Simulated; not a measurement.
## Phonons of zincblende-structured CmSb

Computed with an electronic-structure code (plane waves, PAW, 420 eV cutoff): PBEsol, scalar-relativistic, collinear spin, Gaussian smearing of 0.05 eV. The datasets are the program's generated set soft_2.

```yaml
crystal:
  lattice:
    - [0.00000, 3.48379, 3.48379]
    - [3.48379, 0.00000, 3.48379]
    - [3.48379, 3.48379, 0.00000]
  atoms:
    - { symbol: Cm, position: [0.00000, 0.00000, 0.00000] }
    - { symbol: Sb, position: [0.25000, 0.25000, 0.25000] }
```

This is a trial structure: such lanthanide and actinide compounds mostly take the rock-salt structure.

Moments typed, the run going on from the state of an earlier one (μB, in the order of the atoms): 7.42, 0.0.

The spin moment ends at 7.00 μB for each cell as shown.

Force constants come from finite displacements in a 2×2×2 supercell (the unit cell's 6×6×6 k-mesh, folded to it); the long-range dipole term is included. Masses typed (u): Cm 247.0. Points in reciprocal vectors of this cell: Γ = (0.000, 0.000, 0.000), X = (-0.500, -0.500, 0.000), U = (-0.375, -0.375, 0.250), K = (-0.375, 0.000, 0.375), L = (0.000, 0.000, 0.500), W = (-0.500, -0.250, 0.250).

Problem. Is the structure dynamically stable along this path, and where does the spectrum end?

Solution. Yes: no branch is imaginary beyond numerical noise. The highest frequency is 155 cm⁻¹, at Γ. Points that don't fit the supercell are interpolated. The lowest branch at L is only 7 cm⁻¹, so the structure is close to an instability there.

Frequencies at the named points (cm⁻¹, imaginary ones negative):
```tsv
point	ω (cm⁻¹)
Γ	0 0 0 133 133 155
X	20 20 93 120 126 126
U	17 37 85 114 127 133
K	17 37 85 114 127 133
L	7 7 78 130 130 130
W	31 31 86 110 129 132
```

Problem. What does the harmonic approximation give for the vibrational free energy, entropy and heat capacity?

Solution. Zero-point energy 15.5 meV/atom.
```csv
T (K),F_vib (meV/atom),S (J/K per mole of atoms),C_V (J/K per mole of atoms)
100,-1.7,30.4,21.5
200,-42.2,46.3,24.0
300,-95.6,56.1,24.5
400,-157.6,63.2,24.7
500,-226.1,68.7,24.8
600,-299.8,73.3,24.8
700,-377.7,77.1,24.9
800,-459.4,80.4,24.9
900,-544.3,83.3,24.9
1000,-632.0,86.0,24.9
```

The highest mode, 155 cm⁻¹, is worth 220 K. At 300 K the heat capacity has reached 98 % of the classical limit 3R = 24.9 J/K per mole of atoms, since all modes lie under k_BT.

For elements this heavy, spin–orbit coupling would shift levels and gaps; it isn't included here. Site moments are of spin, integrated over atomic spheres. No antiparallel order was tried.

The PBEsol phonon run behind this took 5.7 min of wall time on 4 threads (processor not recorded). The program was a development build.
